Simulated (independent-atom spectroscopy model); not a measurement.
# Ba₂GdCoCu₂O₇: electron backscattering and penetration

Material: Ba₂GdCoCu₂O₇, density 6.727 g/cm³ (from a DFT-relaxed cell). Monte Carlo simulation with 6000 electron tracks, free-atom Dirac elastic cross sections and the Joy-Luo stopping power; no straggling, secondaries or channelling.

Beam tilt 0° from the normal.

```
beam (keV)  backscatter coefficient  mean exit energy / beam energy  depth holding 99 % of tracks (nm)  median deposition depth (nm)  radius holding 90 % of exits (nm)
         2                     0.31                            0.70                                 41                            13                                 19
         5                     0.32                            0.71                                160                            49                                 78
        15                     0.35                            0.72                                870                           270                                470
```

Run: 0.75 s of CPU time on 1 thread of Intel(R) Xeon(R) Processor @ 2.60GHz (shared host), peak memory 0.87 GiB.
